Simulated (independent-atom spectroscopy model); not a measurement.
# Electron backscattering and penetration of GdInAu

Material: GdInAu, density 11.439 g/cm³ (from a cell in the Crystallography Open Database). Monte Carlo simulation with 6000 electron tracks, free-atom Dirac elastic cross sections and the Joy-Luo stopping power; no straggling, secondaries or channelling.

Beam tilt 70° from the normal.

| beam (keV) | backscatter coefficient | mean exit energy / beam energy | depth holding 99 % of tracks (nm) | median deposition depth (nm) | radius holding 90 % of exits (nm) |
| --- | --- | --- | --- | --- | --- |
| 5 | 0.65 | 0.81 | 91 | 21 | 53 |
| 20 | 0.67 | 0.86 | 770 | 200 | 410 |
| 25 | 0.68 | 0.86 | 1100 | 280 | 570 |

Run: 0.96 s of CPU time on 1 thread of Intel(R) Xeon(R) Processor @ 2.60GHz (shared host), peak memory 0.87 GiB.
